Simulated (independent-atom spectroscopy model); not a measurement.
**Mn₃O₄: microprobe k-ratios**

Material: Mn₃O₄, density 4.843 g/cm³ (from a cell in the Crystallography Open Database). Simulated microprobe data: single-scattering Monte Carlo (8000 tracks, Dirac elastic cross sections, Joy-Luo stopping), k-ratios against notional pure-element standards, absorption on the way out, no fluorescence or Coster-Kronig feeding. H to Be give no line. Absorption of lines under 1 keV comes from tables that are poor there, so their k-ratios are uncertain by tens of per cent; lines near an edge of the matrix are ill-defined too.

Beam 10 keV at normal incidence, take-off angle 40°.

```tsv
line	mass share (%)	k-ratio	k / mass fraction	escaping fraction	mean depth (nm)
Mn Kα	72.0	0.656	0.91	1.00	100
O Kα	28.0	0.280	1.00	0.69	200
```

Run: 0.28 s of CPU time on 1 thread of Intel(R) Xeon(R) Processor @ 2.60GHz (shared host), peak memory 0.87 GiB. The time includes the standards where they had not yet been cached.
